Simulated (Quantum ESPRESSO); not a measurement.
Field gradients of H$_{4}$IN from the PAW reconstruction of the field gradient on a scalar-relativistic PBE ground state (a modified build of Quantum ESPRESSO, JTH datasets). The input of pw.x:

```
&CONTROL
  calculation = 'scf'
  prefix = 'x'
  pseudo_dir = './pseudo'
  outdir = './out'
  tprnfor = .true.
/
&SYSTEM
  ibrav = 0
  nat = 12
  ntyp = 3
  ecutwfc = 60
  ecutrho = 240
  occupations = 'fixed'
  nbnd = 20
/
&ELECTRONS
  conv_thr = 1e-11
/
ATOMIC_SPECIES
H 1.008 H.GGA_PBE-JTH.UPF
I 126.904 I.GGA_PBE-JTH.UPF
N 14.007 N.GGA_PBE-JTH.UPF
CELL_PARAMETERS angstrom
    6.149450000000     0.000000000000     0.000000000000
    0.000000000000     6.149450000000     0.000000000000
    0.000000000000     0.000000000000     4.413680000000
ATOMIC_POSITIONS crystal
H      0.362440000000     0.500000000000     0.134690000000
H      0.000000000000     0.862440000000     0.134690000000
H      0.637560000000     0.500000000000     0.134690000000
H      0.000000000000     0.137560000000     0.134690000000
H      0.862440000000     0.000000000000     0.865310000000
H      0.500000000000     0.637560000000     0.865310000000
H      0.137560000000     0.000000000000     0.865310000000
H      0.500000000000     0.362440000000     0.865310000000
I      0.000000000000     0.500000000000     0.451470000000
I      0.500000000000     0.000000000000     0.548530000000
N      0.500000000000     0.500000000000     0.000000000000
N      0.000000000000     0.000000000000     0.000000000000
K_POINTS automatic
4 4 5 0 0 0
```
The geometry is a computed Materials Project entry, not a measured one. It is H4IN in P4/nmm; whether this form has been observed was not checked. Stability against distortions was not tested. Forces on the atoms reach 0.25 eV/Å at this level.

Vzz is the sum of three terms, each taken along its main axis: the smooth valence density, the ions (nucleus and frozen core) with the augmentation charges of all other spheres, and the all-electron minus smooth density in the atom's own sphere. The split hangs on the datasets.  Cores are frozen. Against all-electron runs on small test molecules, this scheme's |Vzz| missed by −3 to +1 % on H. I had no test against all-electron runs. Spin–orbit coupling is left out, a limit on I.

| site | smooth valence density | ions and other spheres | own sphere | Vzz (a.u.) |
|---|---|---|---|---|
| H (atoms 1, 2, 3, 4, 5, 6, …) | -1.139 | 1.437 | ___ | ___ |
| I (atoms 9, 10) | 0.001 | -0.004 | ___ | ___ |

**Question.** Fill in the missing entries.

**Answer.** 
- H (atoms 1, 2, 3, 4, 5, 6, …), own sphere: -0.004
- H (atoms 1, 2, 3, 4, 5, 6, …), Vzz (a.u.): 0.293
- I (atoms 9, 10), own sphere: -0.258
- I (atoms 9, 10), Vzz (a.u.): -0.260
